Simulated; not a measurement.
BeF₂:
```cif
data_Be3F6
_chemical_formula_sum 'Be3 F6'
_space_group_name_H-M_alt 'P 1'
_space_group_IT_number 1
_cell_length_a 4.68159
_cell_length_b 4.68159
_cell_length_c 5.14045
_cell_angle_alpha 90.000
_cell_angle_beta 90.000
_cell_angle_gamma 120.000
loop_
_space_group_symop_operation_xyz
  'x, y, z'
loop_
_atom_site_label
_atom_site_type_symbol
_atom_site_fract_x
_atom_site_fract_y
_atom_site_fract_z
_atom_site_occupancy
Be1 Be 0.46306 0.00000 0.33333 1
Be2 Be 0.00000 0.46306 0.66667 1
Be3 Be 0.53694 0.53694 0.00000 1
F1 F 0.41264 0.27874 0.22263 1
F2 F 0.72126 0.13391 0.55597 1
F3 F 0.86609 0.58736 0.88930 1
F4 F 0.27874 0.41264 0.77737 1
F5 F 0.13391 0.72126 0.44403 1
F6 F 0.58736 0.86609 0.11070 1
```

Relaxed with r²SCAN in a plane-wave PAW code. Indices refer to the conventional cell of P3_121, a = b = 4.6816 Å, c = 5.1404 Å, α = β = 90.00°, γ = 120.00°.

Task: Simulate the powder diffraction pattern (Mo Kα, λ = 0.71073 Å; lines above 1 %) up to 2θ = 45°.

Result: Simulated powder pattern, Mo Kα, λ = 0.71073 Å (kinematic, ideal powder, no thermal factors, no anomalous dispersion; the 30 strongest lines at most, above 1 %, up to 2θ = 45°):

```json
[
 {"2θ (°)": "10.06", "d (Å)": "4.054", "I/Imax (%)": "20", "hkl": "(1 0 -1 0)"},
 {"2θ (°)": "12.82", "d (Å)": "3.183", "I/Imax (%)": "100", "hkl": "(1 0 -1 1)+(0 1 -1 1)"},
 {"2θ (°)": "17.46", "d (Å)": "2.341", "I/Imax (%)": "37", "hkl": "(1 1 -2 0)"},
 {"2θ (°)": "18.84", "d (Å)": "2.171", "I/Imax (%)": "54", "hkl": "(1 0 -1 2)+(0 1 -1 2)"},
 {"2θ (°)": "19.21", "d (Å)": "2.130", "I/Imax (%)": "42", "hkl": "(1 1 -2 1)"},
 {"2θ (°)": "21.72", "d (Å)": "1.886", "I/Imax (%)": "28", "hkl": "(0 2 -2 1)+(2 0 -2 1)"},
 {"2θ (°)": "23.70", "d (Å)": "1.731", "I/Imax (%)": "11", "hkl": "(1 1 -2 2)"},
 {"2θ (°)": "23.94", "d (Å)": "1.713", "I/Imax (%)": "1.6", "hkl": "(0003)"},
 {"2θ (°)": "25.80", "d (Å)": "1.592", "I/Imax (%)": "15", "hkl": "(2 0 -2 2)+(0 2 -2 2)"},
 {"2θ (°)": "26.02", "d (Å)": "1.578", "I/Imax (%)": "8.1", "hkl": "(0 1 -1 3)+(1 0 -1 3)"},
 {"2θ (°)": "26.82", "d (Å)": "1.532", "I/Imax (%)": "8.3", "hkl": "(2 1 -3 0)"},
 {"2θ (°)": "28.01", "d (Å)": "1.469", "I/Imax (%)": "15", "hkl": "(2 1 -3 1)+(1 2 -3 1)"},
 {"2θ (°)": "29.79", "d (Å)": "1.383", "I/Imax (%)": "3.3", "hkl": "(1 1 -2 3)"},
 {"2θ (°)": "31.33", "d (Å)": "1.316", "I/Imax (%)": "7.2", "hkl": "(1 2 -3 2)+(2 1 -3 2)"},
 {"2θ (°)": "31.51", "d (Å)": "1.309", "I/Imax (%)": "8.2", "hkl": "(0 2 -2 3)+(2 0 -2 3)"},
 {"2θ (°)": "31.55", "d (Å)": "1.307", "I/Imax (%)": "10", "hkl": "(3 0 -3 1)+(0 3 -3 1)"},
 {"2θ (°)": "33.73", "d (Å)": "1.225", "I/Imax (%)": "6.1", "hkl": "(0 1 -1 4)+(1 0 -1 4)"},
 {"2θ (°)": "34.57", "d (Å)": "1.196", "I/Imax (%)": "3.7", "hkl": "(3 0 -3 2)+(0 3 -3 2)"},
 {"2θ (°)": "36.25", "d (Å)": "1.142", "I/Imax (%)": "12", "hkl": "(1 2 -3 3)+(2 1 -3 3)"},
 {"2θ (°)": "36.29", "d (Å)": "1.141", "I/Imax (%)": "2.2", "hkl": "(2 2 -4 1)"},
 {"2θ (°)": "36.78", "d (Å)": "1.127", "I/Imax (%)": "4.0", "hkl": "(1 1 -2 4)"},
 {"2θ (°)": "36.85", "d (Å)": "1.124", "I/Imax (%)": "5.8", "hkl": "(3 1 -4 0)"},
 {"2θ (°)": "37.75", "d (Å)": "1.099", "I/Imax (%)": "5.2", "hkl": "(3 1 -4 1)+(1 3 -4 1)"},
 {"2θ (°)": "38.98", "d (Å)": "1.065", "I/Imax (%)": "2.3", "hkl": "(2 2 -4 2)"},
 {"2θ (°)": "40.36", "d (Å)": "1.030", "I/Imax (%)": "6.8", "hkl": "(3 1 -4 2)+(1 3 -4 2)"},
 {"2θ (°)": "41.78", "d (Å)": "0.997", "I/Imax (%)": "2.3", "hkl": "(1 0 -1 5)+(0 1 -1 5)"},
 {"2θ (°)": "41.88", "d (Å)": "0.994", "I/Imax (%)": "2.5", "hkl": "(0 4 -4 1)+(4 0 -4 1)"},
 {"2θ (°)": "42.31", "d (Å)": "0.985", "I/Imax (%)": "1.6", "hkl": "(2 1 -3 4)+(1 2 -3 4)"},
 {"2θ (°)": "44.36", "d (Å)": "0.941", "I/Imax (%)": "1.8", "hkl": "(1 1 -2 5)"},
 {"2θ (°)": "44.92", "d (Å)": "0.930", "I/Imax (%)": "2.5", "hkl": "(3 2 -5 0)"}
]
```

The workflow started from a Materials Project entry (that database holds measured and hypothetical structures alike); the Crystallography Open Database files this formula in space group No. 152, but the cells were not matched. Its standing as an ambient phase is unchecked. The cell was relaxed with r²SCAN under the symmetry of its start; whether a distortion lowers the energy is not shown.

Potentials: the earlier of the program's two PAW sets. The files were generated under PBE; for other functionals the program regenerates the frozen cores, and for LDA and PBEsol the local potential too.
